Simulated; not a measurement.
**Ca4YB4: balancing the decomposition**

Level of theory: DFT PBE, scalar-relativistic, plane waves, PAW. All cells share a 420 eV cutoff and Γ-centred k meshes spaced at most about 0.3 Å⁻¹ (about 0.25 or finer for metals, 2π included). No spin polarisation.

The zero of energy is the elements' standard structures at the same level; no fitted shifts are applied.

Temperature and zero-point effects are left out.

A trial structure of Ca4YB4 (reached from: random cell; relaxed: space group P-4m2 (No. 115), a = 3.591 Å, c = 17.186 Å) has a formation energy of 0.205 eV/atom. It holds B–B nets (shortest 1.69 Å). At its composition the lowest mixture among the elements and 10 reference phases computed alike (others may be missing) consists of these:

| phase | source | ΔE_f (eV/atom) |
| --- | --- | --- |
| Ca (solid) | element | 0.000 |
| YB4 (P4/mbm) | Materials Project | -0.601 |

**Question.** Write the balanced decomposition and find its energy per atom, per formula unit and per mole of formula units.

**Answer.** Balancing Ca, Y and B gives Ca4YB4 → 4 Ca + YB4. The left side holds 9 atoms, and the products take 4/9 (Ca) and 5/9 (YB4) of them. The mixture therefore lies at 4/9 × (0.000) + 5/9 × (-0.601) = -0.334 eV/atom. The reaction energy is -0.334 − (0.205) = -0.539 eV/atom. Times 9 atoms that is -4.851 eV per Ca4YB4, and times 96.485 it is -468 kJ per mole of Ca4YB4. Decomposition is downhill, so the trial structure is unstable against this mixture.
